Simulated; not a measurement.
## Structure search for Al₂Ni₃

Method: DFT PBE, scalar-relativistic, plane waves, PAW. Settings: cutoff 420 eV, Γ-centred meshes spaced at most about 0.3 Å⁻¹, and about 0.25 Å⁻¹ or finer for metals (2π included), Gaussian smearing. Spin is collinear in cells that carry moments; the others ran without spin or lost their moments.

Energies over the elements count from the elements' standard structures at the same level, with no fitted energy shifts.

These are static total energies at zero pressure. Only the structures computed here compete, so a lower one can exist. The k mesh leaves some 4 meV/atom of noise in the energy of each metallic cell. A magnetic state wasn't ruled out in cells without spin, among them Imm2. The magnetic state reached may not be the lowest.

Invented guesses were relaxed alike, and ends that match in structure, energy and magnetic state were merged. ΔE counts from the first row. Coordination counts all near atoms (those within 1.25 times the shortest distance at each site; a plus sign parts nearer from farther groups; a slash parts the counts of unlike sites). The ends were matched against large subsets of the Crystallography Open Database and the Materials Project, so a missing match doesn't prove that a structure is unreported.

| # | reached from | type and space group | atoms | Å³/atom | coordination | ΔE (meV/atom) | gap on mesh (eV) | moments | in databases |
| --- | --- | --- | --- | --- | --- | --- | --- | --- | --- |
| 1 | a relaxed cell, shaken at random and relaxed again | Imm2 (No. 44) | 5 | 12.8 | Al 9, Ni 10/8+2 | 0 | 0.00 | none | no match |
| 2 | Al and Ni ordered on hcp sites | P6_3/mmc (No. 194) | 10 | 12.2 | Al 12, Ni 12 | 50 | 0.00 | none | no match |
| 3 | Al and Ni ordered on bcc sites | I4/mmm (No. 139) | 5 | 12.3 | Al 5+5, Ni 10/10+4 | 87 | 0.00 | none | no match |
| 4 | random cell | F222 (No. 22) | 5 | 13.3 | Al 7+4, Ni 4+4/11 | 204 | 0.00 | none | no match |
| 5 | Al and Ni ordered on fcc sites | R-3m (No. 166) | 5 | 12.5 | Al 12, Ni 12 | 289 | 0.00 | parallel, 0.3 μB | no match |
| 6 | Al and Ni ordered on hcp sites | P-6m2 (No. 187) | 10 | 12.6 | Al 12, Ni 12 | 302 | 0.00 | parallel, 0.5 μB | no match |
| 7 | random cell | R-3m (No. 166) | 5 | 15.9 | Al 6, Ni 8 | 309 | 0.00 | none | no match |

The lowest: Space group Imm2 (No. 44), orthorhombic, a = 3.860 Å, b = 4.908 Å, c = 6.750 Å. Al on its first site has 8 Ni at 2.42–2.57 Å and 1 Al at 2.60 Å; Al on its second site has 2 Ni at 2.38 Å, 6 Ni at 2.55–2.64 Å and 1 Al at 2.60 Å; Ni on a site of symmetry m is surrounded by 3 Ni at 2.32–2.42 Å, 6 Al at 2.38–2.64 Å, 1 Ni at 2.59 Å and 1 Ni at 2.93 Å; Ni on a site of symmetry mm2 has 4 Al at 2.42–2.55 Å, 4 Ni at 2.42 Å and 2 Ni at 2.93 Å. Its energy over the elements is −0.39 eV/atom. Whether it is stable depends on the other phases of the system, which aren't compared here. An observed structure of this formula, if there is one, may be missing.

```cif
data_structure
_symmetry_space_group_name_H-M 'P 1'
_symmetry_Int_Tables_number 1
_cell_length_a 4.5975
_cell_length_b 4.5975
_cell_length_c 4.5975
_cell_angle_alpha 130.363
_cell_angle_beta 115.482
_cell_angle_gamma 85.535
_cell_volume 63.93
loop_
_atom_site_label
_atom_site_type_symbol
_atom_site_fract_x
_atom_site_fract_y
_atom_site_fract_z
_atom_site_occupancy
Al1 Al 0.30708 0.80708 0.50000 1
Al2 Al 0.92134 0.42134 0.50000 1
Ni1 Ni 0.88799 0.12451 0.76348 1
Ni2 Ni 0.36103 0.12451 0.23652 1
Ni3 Ni 0.52279 0.52279 0.00000 1
```

The second: Space group P6_3/mmc (No. 194), hexagonal, a = 2.706 Å, c = 19.244 Å. Al has 6 Ni at 2.45–2.48 Å and 6 Al at 2.71 Å; Ni on a site of symmetry 3m has 3 Al at 2.45 Å, 3 Ni at 2.52 Å and 6 Ni at 2.71 Å; Ni on a site of symmetry -6m2 has 6 Al at 2.48 Å and 6 Ni at 2.71 Å. Counting all near atoms, the first has Al 9, Ni 10/8+2 and the second has Al 12, Ni 12. Shaken at random and relaxed again, row 7 falls into row 1, 0.31 eV/atom lower, so it is a saddle point or a shallow minimum. Cells without such a test can be saddle points.

```
CELL_PARAMETERS angstrom
2.70643 0.00000 0.00000
-1.35321 2.34383 0.00000
0.00000 0.00000 19.24419
ATOMIC_POSITIONS crystal
Al 0.33333 0.66667 0.64977
Al 0.33333 0.66667 0.85023
Al 0.66667 0.33333 0.14977
Al 0.66667 0.33333 0.35023
Ni 0.33333 0.66667 0.05143
Ni 0.33333 0.66667 0.25000
Ni 0.33333 0.66667 0.44857
Ni 0.66667 0.33333 0.55143
Ni 0.66667 0.33333 0.75000
Ni 0.66667 0.33333 0.94857
```

Some types were kept out of the candidates beforehand, so the set may lack a known form.
